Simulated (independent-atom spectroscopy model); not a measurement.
X-ray reflectivity of Ag / CdTe / VO₂ / Ru / GaAs

Calculated: specular X-ray reflectivity by Parratt recursion with Névot-Croce roughness and Henke factors; no beam divergence or background; θ is the grazing angle of incidence, not 2θ. Photon energy 6930.3 eV; layers from the top.

```tsv
layer	density (g/cm³)	thickness (nm)	roughness of its top (nm)
Ag	10.45	4.94	0.83
CdTe	5.52	6.99	0.55
VO₂	3.92	1.66	0.55
Ru	11.44	38.5	0.55
GaAs	5.32	substrate	0.7
```

(θ (°), log₁₀ R): (0.070, -0.02), (0.090, -0.02), (0.110, -0.03), (0.130, -0.03), (0.150, -0.04), (0.170, -0.04), (0.190, -0.05), (0.210, -0.05), (0.230, -0.06), (0.250, -0.07), (0.270, -0.08), (0.290, -0.09), (0.310, -0.10), (0.330, -0.12), (0.350, -0.14), (0.370, -0.17), (0.390, -0.21), (0.410, -0.30), (0.430, -0.50), (0.450, -1.00), (0.470, -0.80), (0.490, -0.41), (0.510, -0.31), (0.530, -0.33), (0.550, -0.41), (0.570, -0.52), (0.590, -0.69), (0.610, -0.81), (0.630, -1.05), (0.650, -1.35), (0.670, -1.43), (0.690, -1.69), (0.710, -1.84), (0.730, -1.56), (0.750, -1.53), (0.770, -1.62), (0.790, -1.51), (0.810, -1.39), (0.830, -1.45), (0.850, -1.61)

The reflectivity stays below one half from 0.43° on. Away from its ends the grid shows 3 minima deeper than 0.02 in log₁₀ R, and log₁₀ R is -1.6 at 0.85°.
